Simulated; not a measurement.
In PBE in a plane-wave PAW code, NbSiO in the tetragonal phase (P4/nmm; Nb on 2c, Si on 2a, O on 2c) relaxes to a = 3.282 Å, c = 6.940 Å. Against the elements it lies at -1.08 eV/atom, with no fitted shifts.

Electronic character: metallic (no gap). The magnetic state found is non-magnetic (starting moments vanished).

The bulk modulus is 188 GPa.

The start of the workflow was typed in or built on a structure type; neither database checked (COD, Materials Project) lists it. Its standing as an ambient phase is unchecked. The cell was relaxed with PBE under the symmetry of its start; its stability against distortions is not shown here. The workflow began spin-polarised and lost its moments. The references are the lowest solids computed at this level, not always the standard phases (solids in place of the gases). Scalar-relativistic: spin–orbit coupling is off unless named, which matters more the heavier the elements.

Potentials: the later of the program's two PAW sets.
